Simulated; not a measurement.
# RaTe (antiNiAs structure)

Level of theory: DFT, PBEsol, scalar-relativistic, no spin polarisation; plane waves to 600 eV with PAW datasets, 6×6×4 k-mesh, Gaussian smearing of 0.05 eV. The datasets are the program's generated set soft_2.

```cif
data_structure
_symmetry_space_group_name_H-M 'P6_3/mmc'
_symmetry_Int_Tables_number 194
_cell_length_a 4.8935
_cell_length_b 4.8935
_cell_length_c 8.6767
_cell_angle_alpha 90.000
_cell_angle_beta 90.000
_cell_angle_gamma 120.000
_cell_volume 179.94
loop_
_atom_site_label
_atom_site_type_symbol
_atom_site_symmetry_multiplicity
_atom_site_Wyckoff_symbol
_atom_site_fract_x
_atom_site_fract_y
_atom_site_fract_z
_atom_site_occupancy
Ra1 Ra 2 c 0.33333 0.66667 0.25000 1
Te1 Te 2 a 0.00000 0.00000 0.00000 1
```

This is a trial structure: the heavier alkaline earths' oxides and chalcogenides take the rock-salt structure.

The cell above was scaled in volume, and shape and atoms were relaxed at each volume within its symmetry. Energies are counted from the cell above.

Cell and atoms are those of this level's equilibrium.

```tsv
V (Å³/atom)	ΔE (meV/atom)	P from the stress (GPa)
43.185	7.10	1.30
44.085	1.75	0.62
44.985	0.00	0.02
45.884	1.50	-0.54
46.784	5.85	-1.02
```

Do the energies and the pressures agree? Compare −ΔE/ΔV between neighbouring points (1 meV/Å³ = 0.1602 GPa) with the mean of their pressures.

| interval (Å³/atom) | −ΔE/ΔV (GPa) | mean P (GPa) |
| --- | --- | --- |
| 43.19 to 44.08 | 1.0 | 1.0 |
| 44.08 to 44.98 | 0.3 | 0.3 |
| 44.98 to 45.88 | -0.3 | -0.3 |
| 45.88 to 46.78 | -0.8 | -0.8 |
They differ by 0.01 GPa at most.

What do the two routes give for V0, B0 and B0′?

A third-order Birch–Murnaghan fit of the energies: V0 = 45.00 Å³/atom, B0 = 29 GPa, B0′ = 4.6. A polynomial of P in ln V, with B = −dP/d ln V at P = 0: V0 = 45.01 Å³/atom, B0 = 29 GPa, B0′ = 4.3.

B0·V0 = 28.6 GPa × 45.00 Å³ = 8.04 eV/atom sets the scale: near the minimum ΔE ≈ ½ B0 V0 x², with x = V/V0 − 1, and a pressure of 0.29 GPa squeezes the volume by about 1 %. At the ends of the curve: x = −4.0 % predicts 6.6 meV/atom and the run gives 7.1; x = +4.0 % predicts 6.3 meV/atom and the run gives 5.9. Compression costs more and expansion less than the parabola says, since the crystal stiffens as it shrinks; B0′ measures that.

For elements this heavy, spin–orbit coupling would shift levels and gaps; it isn't included here.

Wall time of the runs with 4 atoms in the input, where recorded: PBEsol fixed-volume relaxation (4 runs), 21 to 33 s each; PBEsol single point, 56 s. They ran on 4 threads (processor not recorded). Launch command: `dft run input.yaml --threads 4 --pin off --max-ram 4096MiB --backend cpu --events-out ev --progress --plain --runs-dir out`. The times give a sense of scale, and aren't a controlled comparison. The program was a development build.
